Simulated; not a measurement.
Fe$_{2}$Si:
```yaml
crystal:
  lattice:
    - [-1.51135, 1.51135, 3.79835]
    - [1.51135, -1.51135, 3.79835]
    - [1.51135, 1.51135, -3.79835]
  atoms:
    - { symbol: Fe, position: [0.33456, 0.33456, 0.00000] }
    - { symbol: Fe, position: [0.66544, 0.66544, 0.00000] }
    - { symbol: Si, position: [0.00000, 0.00000, 0.00000] }
```

Relaxed with r²SCAN. The run started spin-polarised and ended ferromagnetic. Special points in fractions of this cell's reciprocal vectors: Γ (0.000, 0.000, 0.000); X (0.000, 0.000, 0.500); P (0.250, 0.250, 0.250); N (0.000, 0.500, 0.000); M (0.500, 0.500, -0.500); S (0.290, 0.710, -0.290); S0 (-0.290, 0.290, 0.290); R (-0.079, 0.079, 0.500); G (0.500, 0.500, -0.079).

List the band energies nearest the Fermi level at these points for plane-wave PAW r²SCAN.

In eV from the Fermi level; about four levels below and three above (degenerate sets whole), none deeper than 8.9 eV; points with the same levels are listed once.

| k | below | above |
|---|---|---|
| Γ ↑ | -3.37 -3.09 -3.09 -1.64 | 0.37 1.72 5.29 5.29 |
| X ↑ | -2.63 -2.56 -2.08 -0.17 | 0.98 1.18 1.45 |
| P ↑ | -2.56 -2.09 -1.37 -1.37 | 0.19 0.95 3.45 |
| N ↑ | -2.26 -2.22 -1.95 -1.82 | 3.29 6.72 8.59 |
| M ↑ | -2.27 -2.27 -1.83 -1.68 | 2.47 2.47 7.07 |
| S ↑ | -2.49 -2.20 -1.92 -1.70 | 6.15 6.21 6.96 |
| R ↑ | -2.22 -2.10 -0.52 -0.20 | 0.79 2.84 4.91 |
| Γ ↓ | -1.30 -1.30 -0.99 -0.21 | 0.09 0.09 1.10 |
| X ↓ | -4.49 -2.04 -2.03 -1.77 | 0.23 1.36 1.51 |
| P ↓ | -4.82 -2.05 -2.05 -1.36 | 0.95 0.95 1.28 |
| N ↓ | -3.53 -2.09 -1.75 -1.71 | 0.31 0.58 0.86 |
| M ↓ | -2.71 -1.01 -1.01 -0.76 | 0.83 1.11 1.11 |
| S ↓ | -1.86 -1.81 -1.51 -0.78 | 0.15 1.48 1.59 |
| R ↓ | -4.65 -2.21 -2.04 -1.59 | 0.20 1.35 1.61 |

Space group I4/mmm (MoSi2 or CaC2 type). The workflow started from a Materials Project entry (that database holds measured and hypothetical structures alike); the Crystallography Open Database copy checked does not list it. Whether it is the stable phase at ambient conditions was not checked. The cell was relaxed with r²SCAN under the symmetry of its start; whether a distortion lowers the energy is not shown. Magnetic state: ferromagnetic, the only order run, not a proven ground state. Other orbital occupations within this spin state were not tried.

Potentials: the later of the program's two PAW sets.
